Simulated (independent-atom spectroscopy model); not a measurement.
**X-ray reflectivity of AlN / SrTiO₃**

Simulated: specular X-ray reflectivity by Parratt recursion with Névot-Croce roughness and Henke factors; no beam divergence or background; θ is the grazing angle of incidence, not 2θ. Photon energy 8047.8 eV; layers from the top.

| layer | density (g/cm³) | thickness (nm) | roughness of its top (nm) |
| --- | --- | --- | --- |
| AlN | 3.02 | 2.62 | 0.7 |
| SrTiO₃ | 5.12 | substrate | 0.69 |

(θ (°), log₁₀ R): (0.100, -0.01), (0.150, -0.01), (0.200, -0.02), (0.250, -0.04), (0.300, -0.11), (0.350, -0.90), (0.400, -1.42), (0.450, -1.81), (0.500, -2.15), (0.550, -2.48), (0.600, -2.79), (0.650, -3.10), (0.700, -3.41), (0.750, -3.74), (0.800, -4.08), (0.850, -4.39), (0.900, -4.60), (0.950, -4.66), (1.000, -4.64), (1.050, -4.60), (1.100, -4.57), (1.150, -4.56), (1.200, -4.57), (1.250, -4.60), (1.300, -4.64), (1.350, -4.69), (1.400, -4.76), (1.450, -4.83), (1.500, -4.92), (1.550, -5.01), (1.600, -5.11), (1.650, -5.22), (1.700, -5.33), (1.750, -5.46), (1.800, -5.59), (1.850, -5.73), (1.900, -5.88), (1.950, -6.04), (2.000, -6.20), (2.050, -6.38), (2.100, -6.57), (2.150, -6.77), (2.200, -6.99), (2.250, -7.22), (2.300, -7.47), (2.350, -7.74), (2.400, -8.03), (2.450, -8.35), (2.500, -8.67), (2.550, -8.92)

The reflectivity stays below one half from 0.35° on. Away from its ends the grid shows 1 minimum deeper than 0.02 in log₁₀ R, and log₁₀ R is -8.9 at 2.55°.
